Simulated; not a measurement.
Re$_{2}$C (space group P6_3/mmc)

```xyz
6
Lattice="2.8338 0.0000 0.0000 -1.4169 2.4541 0.0000 0.0000 0.0000 9.8281" Properties=species:S:1:pos:R:3 pbc="T T T"
Re     0.0000     1.6361     5.9800
Re     1.4169     0.8180     3.8482
Re     1.4169     0.8180     1.0659
Re     0.0000     1.6361     8.7622
C      0.0000     1.6361     2.4570
C      1.4169     0.8180     7.3711
```

The volume is varied about the relaxed value V₀ at fixed cell shape. The atoms relax within the cell's symmetry.

Computed with PBEsol (plane waves to 420 eV, PAW, scalar-relativistic). k mesh 19×19×5 (Γ-centred), Fermi-Dirac smearing 0.05 eV. The energy includes the smearing's −TS. Compression counts positive. With the shape held, the modulus is that of even scaling; a crystal free to change shape is softer. Re2C is run without spin polarisation. Re2C was relaxed with its symmetry unable to fall. Spin-orbit coupling is left out, though Re is heavy. This structure of Re2C comes from the Materials Project and wasn't matched to a measured cell, so whether it has been observed is unchecked. The zero of ΔE is the relaxed starting cell. The last digit holds for this mesh only.

```tsv
V (Å³/atom)	ΔE (meV/atom)
10.708	61.6
10.822	42.0
10.936	26.4
11.050	14.6
11.164	6.3
11.278	1.6
11.391	0.0
11.505	1.5
11.619	5.9
11.733	13.0
11.847	22.8
11.961	withheld
12.075	49.5
```

### Question
Fit a third-order Birch-Murnaghan form (E₀, V₀, B₀, B₀′ free) to the given rows and predict ΔE at V = 11.961.

### Answer
Least squares on the 12 given rows: ΔE = E₀ + (9V₀B₀/16)·y²·[2 + (B₀′ − 4)y], y = (V₀/V)^(2/3) − 1, with V₀ = 11.392 Å³/atom, B₀ = 430.0 GPa (160.2 GPa = 1 eV/Å³; the term in eV is multiplied by 1000), B₀′ = 4.41, E₀ = 0.02 meV/atom; root-mean-square residual 0.03 meV/atom. At 11.961 the fit gives 34.9 meV/atom; the calculation gives 35.0 meV/atom, so the interpolation is off by -0.1 (-0.3 %). For the pressure the fit gives -18.8 GPa against the computed -18.8 GPa.

(Under strain, the slope of the energy per volume gives the stress and its curvature an elastic modulus.)
